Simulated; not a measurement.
# PaRuGe (BaPtSb-type structure)

The computed numbers are results of PBEsol, scalar-relativistic (collinear spin) in a plane-wave PAW code at 420 eV, Γ-centred 8×8×10 mesh, 0.05 eV Gaussian smearing. The datasets are the program's generated set soft_2.

```cif
data_structure
_symmetry_space_group_name_H-M 'P 1'
_symmetry_Int_Tables_number 1
_cell_length_a 4.3979
_cell_length_b 4.3979
_cell_length_c 3.2686
_cell_angle_alpha 90.000
_cell_angle_beta 90.000
_cell_angle_gamma 120.000
_cell_volume 54.75
loop_
_atom_site_label
_atom_site_type_symbol
_atom_site_fract_x
_atom_site_fract_y
_atom_site_fract_z
_atom_site_occupancy
Pa1 Pa 0.00000 0.00000 0.00000 1
Ru1 Ru 0.66667 0.33333 0.50000 1
Ge1 Ge 0.33333 0.66667 0.50000 1
```

This is a trial structure made by placing the elements on a prototype's sites, so it needn't be the stable form.

Magnetic state: non-magnetic, site spin moments none.

Path: Γ–M–K–Γ–A–L–H–A | L–M | H–K, with Γ = (0.000, 0.000, 0.000), M = (0.500, 0.000, 0.000), K = (0.333, 0.333, 0.000), A = (0.000, 0.000, 0.500), L = (0.500, 0.000, 0.500), H = (0.333, 0.333, 0.500) in reciprocal vectors of the calculation's cell.

Q: Is it a metal or an insulator, and if it has a gap, where are the band edges on this path?

A: A metal: bands cross the Fermi level.

Levels between -4 and 4 eV from the Fermi level at the path's named points (both spins alike):
```tsv
point	below E_F (eV)	above E_F (eV)
Γ	-3.92 -3.92 -3.74 -1.46 -1.46 -1.18 -0.42 -0.42	1.06 1.26 1.26 1.46 1.57 1.84 1.84
M	-3.14 -3.00 -2.23 -1.57 -1.47 -0.34	0.42 1.05 1.16 1.16 1.30 1.56 1.94 2.40 2.88 3.29 3.58
K	-3.11 -2.90 -2.59 -2.02 -1.02 -0.96	0.72 0.89 0.97 1.18 1.30 1.40 1.94 2.07 2.18 3.87
A	-2.94 -2.94	0.01 0.01 0.20 0.54 1.33 1.53 1.84 1.84 2.62 2.62
L	-3.36 -2.89 -2.25 -1.98 -0.94 -0.86	0.47 0.66 1.24 1.33 1.37 1.57 1.82 1.91 2.32
H	-3.27 -2.89 -2.05 -1.67 -0.91 -0.07	0.52 0.53 0.87 1.12 1.56 1.62 1.87 1.87 2.07
```

With 43 valence electrons in the calculation's cell and no magnetic order, the bands, two electrons each, can't all be full or empty: band theory demands a metal. (Only strong correlation, outside this picture, could make a Mott insulator of it.)

Scalar-relativistic only: spin–orbit splittings of the heavy atoms' levels are missing. The run wasn't fully tested for a lower electronic state. The starting moments died out; a magnetic state reached from other starts isn't excluded.

The run behind this (3 atoms in its input, 2 SCF iterations) took 56 s of wall time on 4 threads of Arm Neoverse N1. The command was `dft run input.yaml --threads 4 --pin off --max-ram 4096MiB --backend cpu --events-out ev --progress --plain --runs-dir out`. The host was shared with other jobs. The program was a development build.
